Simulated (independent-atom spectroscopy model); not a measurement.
## X-ray reflectivity of Hf / La / Be / SiC

Model calculation of the specular X-ray reflectivity by Parratt recursion with Névot-Croce roughness and Henke factors; no beam divergence or background; θ is the grazing angle of incidence, not 2θ. Photon energy 10000 eV; layers from the top.

| layer | density (g/cm³) | thickness (nm) | roughness of its top (nm) |
| --- | --- | --- | --- |
| Hf | 12.1 | 18.5 | 0.23 |
| La | 5.37 | 45.9 | 0.23 |
| Be | 1.75 | 3.22 | 0.74 |
| SiC | 3.21 | substrate | 0.33 |

```csv
θ (°),log₁₀ R
0.06,-0.02
0.07,-0.03
0.08,-0.03
0.09,-0.04
0.1,-0.04
0.11,-0.05
0.12,-0.05
0.13,-0.06
0.14,-0.06
0.15,-0.07
0.16,-0.07
0.17,-0.08
0.18,-0.08
0.19,-0.09
0.2,-0.10
0.21,-0.11
0.22,-0.11
0.23,-0.12
0.24,-0.13
0.25,-0.14
0.26,-0.16
0.27,-0.17
0.28,-0.19
0.29,-0.21
0.3,-0.24
0.31,-0.27
0.32,-0.31
0.33,-0.36
0.34,-0.42
0.35,-0.52
0.36,-0.64
0.37,-0.77
0.38,-0.92
0.39,-1.08
0.4,-1.13
0.41,-1.10
0.42,-1.11
0.43,-1.16
0.44,-1.17
0.45,-1.16
```

The reflectivity stays below one half from 0.32° on. Away from its ends the grid shows 1 minimum deeper than 0.02 in log₁₀ R, and log₁₀ R is -1.2 at 0.45°.
